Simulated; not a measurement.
# Be₂CdS and its competing phases

Method: DFT PBE, scalar-relativistic, plane waves, PAW. All cells share a 420 eV cutoff and Γ-centred k meshes spaced at most about 0.3 Å⁻¹ (about 0.25 or finer for metals, 2π included). No spin polarisation.

Energies over the elements count from the elements' standard structures at the same level, with no fitted energy shifts.

These are static total energies at zero pressure. The reference form of S is held partly by dispersion forces, which this level lacks.

The competitors are the elements and 4 reference phases of this chemical system (from databases or known types: BeS, Cd2S, CdS, CdS2), relaxed at the same level; other known phases may be missing.

The candidate was reached from: NaCeS2 type (P4/mmm).

Space group P4/mmm (No. 123). a = 3.321 Å, b = 3.321 Å, c = 5.583 Å, α = 90.00°, β = 90.00°, γ = 90.00°
| atom | site | symmetry | x | y | z |
| --- | --- | --- | --- | --- | --- |
| Be | 1b | 4/mmm | 0.0000 | 0.0000 | 0.5000 |
| Be | 1c | 4/mmm | 0.5000 | 0.5000 | 0.0000 |
| Cd | 1a | 4/mmm | 0.0000 | 0.0000 | 0.0000 |
| S | 1d | 4/mmm | 0.5000 | 0.5000 | 0.5000 |

The lowest competing mixture at this composition:

| phase | space group | source | share of atoms | ΔE_f (eV/atom) |
| --- | --- | --- | --- | --- |
| Be | - | element | 0.2500 | 0.000 |
| Cd | - | element | 0.2500 | -0.0060 |
| BeS | F-43m (No. 216) | COD | 0.5000 | -1.070 |

The lowest database cell of Cd (-0.0060) lies slightly below the reference, hence the non-zero entry.

Task: What are the hull's energy here, the candidate's formation energy and its margin?

Result: The hull lies at -0.536 eV/atom, the weighted sum of the last column. The candidate has 0.345 eV/atom, which is 0.88 eV/atom above it. The candidate matches no cell in the subsets of the Crystallography Open Database and the Materials Project at hand. A phase this far over the hull is unlikely to be made.
